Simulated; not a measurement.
Stability checks on a candidate for Na₂Te

It comes from a database structure that was distorted and then relaxed.

Method: DFT PBE, scalar-relativistic, plane waves, PAW. The final run on the 3-atom cell used 420 eV, a Γ-centred 6×6×6 mesh, 0.02 eV smearing and no spin polarisation.

```cif
data_structure
_symmetry_space_group_name_H-M 'P 1'
_symmetry_Int_Tables_number 1
_cell_length_a 5.1822
_cell_length_b 5.1822
_cell_length_c 5.1822
_cell_angle_alpha 60.000
_cell_angle_beta 60.000
_cell_angle_gamma 60.000
_cell_volume 98.41
loop_
_atom_site_label
_atom_site_type_symbol
_atom_site_fract_x
_atom_site_fract_y
_atom_site_fract_z
_atom_site_occupancy
Na1 Na 0.25000 0.25000 0.25000 1
Na2 Na 0.75000 0.75000 0.75000 1
Te1 Te 0.00000 0.00000 0.00000 1
```

Formation energies are uncorrected and refer to the elements' standard structures at the same level.

**Question.** These tests were run: energy against the elements; random kick, then relaxation without symmetry; phonons on a 2×2×2 q mesh; elastic tensor. What do they show?

**Answer.**

| test | result |
| --- | --- |
| energy against the elements | −0.940 eV/atom |
| random kick, then relaxation without symmetry | returns |
| phonons on a 2×2×2 q mesh | no imaginary mode on the mesh |
| elastic tensor | least eigenvalue 12 GPa |

It fails none of these tests. Competing phases weren't compared here.

These runs have no spin–orbit coupling, which can matter for Te. The reference form of Te is held partly by dispersion forces, which this level lacks. The kick test ran on a coarse mesh. The run for the phonons used a 6×6×6 k mesh. The run for the elastic tensor used a 6×6×6 k mesh.

Wall-clock times, where recorded: PBE single point (3 atoms), 6.5 s; PBE cell relaxation (2 runs, 3 atoms), 11 to 56 s each; PBE elastic-constant run (3 atoms), 75 s; PBE phonon run, 4.8 min. They ran on one thread of Arm Neoverse N1. Launch command: `dft run input.yaml --threads 1 --pin off --max-ram 2560MiB --backend cpu --events-out ev --progress --plain --runs-dir out`. This isn't a like-for-like benchmark. The hosts were shared, so the times are rough. The program was a development build.
